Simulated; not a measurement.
**ErB4O: a first pass over candidate cells**

These are results of an electronic-structure code, DFT PBE, scalar-relativistic, plane waves, PAW, and for the lanthanide a 4f-in-core norm-conserving potential, not measurements. The screen uses 770 eV, coarse Γ-centred meshes (up to 0.6 Å⁻¹ on the start cell), Gaussian smearing of 0.2 eV, tolerances of 0.08 eV/Å and 0.8 GPa and 16 steps at most, with the symmetry of each start kept. No spin polarisation. Energies are free energies per atom, good to about 0.1 eV/atom between metallic cells, end volumes are rough, and groups of ends are read at 0.1 Å.

The candidates are structure types from databases with the species swapped and random cells on Wyckoff sites, with guessed sizes.

| # | made from | sites | V start (Å³/atom) |
| --- | --- | --- | --- |
| 1 | FeNiAs4 cell (P2/m) | Er 1h; B 2n, 2m; O 1a | 8.7 |
| 2 | random sites (Pmmm) | Er 1a; B 4v; O 1g | 11.9 |
| 3 | DyFeNi4 cell (P-6m2) | Er 1e; B 1c, 3k; O 1a | 11.5 |
| 4 | random sites (R3) | Er 3a; B 9b, 3a; O 3a | 10.9 |
| 5 | DyYC4 cell (Cmmm) | Er 2c; B 4i, 4j; O 2a | 8.9 |
| 6 | random sites (Immm) | Er 2d; B 4e, 4g; O 2c | 12.8 |
| 7 | random sites (P-1) | Er 1g; B 2i, 1c, 1e; O 1b | 10.5 |
| 8 | random sites (P-1) | Er 1g; B 1a, 1c, 1b, 1f; O 1e | 10.4 |
| 9 | HfSb4Mo cell (Cm) | Er 2a; B 2a, 2a, 2a, 2a; O 2a | 9.4 |
| 10 | MgAlB4 cell (P6/mmm) | Er 1a; B 4h; O 1b | 9.0 |
| 11 | random sites (P3m1) | Er 1b; B 1b, 3d; O 1c | 12.0 |
| 12 | random sites (P-6m2) | Er 1a; B 2i, 1c, 1f; O 1b | 12.5 |
| 13 | BaCaI4 cell (Cm) | Er 2a; B 4b, 2a, 2a; O 2a | 13.5 |
| 14 | random sites (Fmm2) | Er 4a; B 16e; O 4a | 11.5 |
| 15 | random sites (P-1) | Er 1g; B 1b, 1c, 1f, 1d; O 1a | 11.9 |
| 16 | BaCaI4 cell (P2/m) | Er 1a; B 2m, 2n; O 1f | 13.3 |
| 17 | random sites (P2) | Er 1d; B 2e, 2e; O 1c | 11.9 |
| 18 | random sites (P-6m2) | Er 1b; B 3j, 1f; O 1d | 11.5 |
| 19 | random sites (R-3m) | Er 3a; B 6c, 6c; O 3b | 11.5 |
| 20 | random sites (P4/mmm) | Er 1a; B 4k; O 1b | 10.8 |
| 21 | H4BrN cell (P-43m) | Er 1b; B 4e; O 1a | 9.1 |
| 22 | random sites (P4/mmm) | Er 1b; B 4n; O 1c | 12.9 |
| 23 | random sites (Amm2) | Er 2a; B 4e, 2a, 2b; O 2b | 12.2 |
| 24 | random sites (P-1) | Er 1e; B 2i, 2i; O 1b | 12.4 |
| 25 | random sites (F222) | Er 4c; B 8f, 8g; O 4b | 10.7 |
| 26 | NdCu4Pd cell (R3m) | Er 3a; B 9b, 3a; O 3a | 10.6 |
| 27 | PrDyC4 cell (P4/mmm) | Er 1d; B 2g, 2h; O 1a | 9.2 |
| 28 | HfZrB4 cell (Pmmm) | Er 1d; B 2r, 2t; O 1a | 9.6 |
| 29 | CeZnNi4 cell (P-6m2) | Er 1a; B 1e, 3k; O 1c | 10.5 |
| 30 | YHoCo4 cell (F-43m) | Er 4d; B 16e; O 4a | 10.8 |
| 31 | MgInCu4 cell (F-43m) | Er 4a; B 16e; O 4d | 10.1 |
| 32 | random sites (P4/mmm) | Er 1a; B 4o; O 1d | 12.6 |
| 33 | YbInCu4 cell (F-43m) | Er 4c; B 16e; O 4a | 9.8 |
| 34 | LaGaNi4 cell (P-6m2) | Er 1a; B 1c, 3k; O 1e | 10.5 |
| 35 | ZrTiB4 cell (P6/mmm) | Er 1b; B 4h; O 1a | 9.8 |
| 36 | random sites (Amm2) | Er 2b; B 2b, 4d, 2a; O 2a | 13.2 |

**Question.** Which candidates end lowest after the short relaxation, and how do the others rank?

**Answer.** The lowest end, though stopped early, has space group R3m (No. 160) and 11.0 Å³/atom; only candidate 26 reaches it. The lowest start before relaxing, candidate 35, ends 0.90 eV/atom higher, so unrelaxed energies would have misled.

```csv
#,E start (eV/atom),E end (eV/atom),end group,V end (Å³/atom),finished,same end as
26,1.39,0.00,R3m,11.0,stopped early,-
25,2.05,0.17,F222,13.3,stopped early,-
17,1.71,0.21,P2,11.1,stopped early,-
19,1.55,0.22,R-3m,10.4,stopped early,-
11,1.46,0.22,P3m1,13.0,stopped early,-
16,3.40,0.25,P2/m,10.2,stopped early,-
24,3.54,0.32,P-1,12.0,stopped early,-
14,2.80,0.36,Fmm2,12.0,stopped early,-
7,1.41,0.36,P-1,11.9,yes,-
36,1.47,0.37,Amm2,11.7,yes,-
9,2.49,0.42,Cm,10.8,stopped early,-
13,2.63,0.43,Cm,10.0,stopped early,-
23,3.06,0.46,Amm2,10.5,stopped early,-
6,1.54,0.46,Immm,13.9,yes,-
1,3.30,0.46,P2/m,9.9,stopped early,-
28,0.94,0.52,Pmmm,10.7,stopped early,-
2,1.79,0.53,Pmmm,10.3,stopped early,-
4,2.26,0.58,R3m,10.3,stopped early,-
8,1.40,0.77,P2/m,9.8,stopped early,-
15,1.51,0.82,P-1,9.6,stopped early,-
3,1.32,0.82,P-6m2,9.1,yes,-
29,1.19,0.84,P-6m2,9.1,yes,3
10,1.15,0.90,P6/mmm,9.9,yes,-
35,0.90,0.90,P6/mmm,9.9,yes,10
12,2.14,0.98,P-6m2,13.9,yes,-
20,3.47,1.05,P4/mmm,12.7,yes,-
22,1.55,1.08,P4/mmm,11.8,yes,-
32,6.00,1.09,P4/mmm,11.6,stopped early,22
34,1.83,1.18,P-6m2,11.8,yes,-
33,1.33,1.21,F-43m,10.0,yes,-
31,1.34,1.21,F-43m,10.0,yes,33
30,1.40,1.21,F-43m,9.8,yes,33
18,1.42,1.32,P-6m2,11.9,yes,-
21,8.89,1.70,P-43m,14.5,yes,-
5,4.02,1.83,Cmmm,12.1,yes,-
27,4.25,1.84,P4/mmm,12.3,yes,-
```

Energies count from the lowest end; groups are read at 0.1 Å. Cells stopped early, at the step cap or the time limit, are upper bounds. Ends are matched loosely, so a merged end can be a slightly distorted copy, and ends listed apart can be strained forms of one structure.

The runs shown took about 53 CPU minutes on Intel(R) Xeon(R) Platinum 8259CL CPU @ 2.50GHz (Skylake/Cascade Lake), a shared host. Some structure types and database cells were kept out of the candidates from the start, so a known form may be missing.

The lanthanide is trivalent by construction, without f bands, f moments or other valences.
